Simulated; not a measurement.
Mn$_{3}$SiN (anti-perovskite, Pm-3m), the unnamed program at the PBEsol level (PAW), all energies at zero smearing, with the estimated change up to a 700 eV cutoff added, with one set of potentials and settings (totals compare only within such a set). Cell of 5 atoms (1 Si, 1 N, 3 Mn): -12608.494 eV.

```csv
element,reference phase,E (eV/atom)
Si,"Fd-3m, 2 atoms in the cell",-621.4920
N,"P2_13, 8 atoms in the cell",-378.4882
Mn,"I-43m, 29 atoms in the cell, spin-polarised",-3868.8262
```

Formation energy per atom, worked out: (-12608.494 − 1×(-621.4920) − 1×(-378.4882) − 3×(-3868.8262))/5 = -0.407 eV/atom (-39 kJ per mol of atoms), at 0 K, without zero-point energy or fitted corrections.

The start of the workflow was typed in or built on a structure type; neither database checked (COD, Materials Project) lists it. Whether it is the stable phase at ambient conditions was not checked. The cell was relaxed with PBEsol under the symmetry of its start; whether a distortion lowers the energy is not shown. Spin order of the final state: ferromagnetic, chosen from 4 collinear starts compared on coarse meshes (ties went to the first, and starts can fall back to one state), not a proven ground state. The volume moved by -19 % from the start of the relaxation. No Hubbard U is applied. The references are the lowest solids computed at this level, not always the standard phases (solids in place of the gases).

Potentials: the later of the program's two PAW sets.
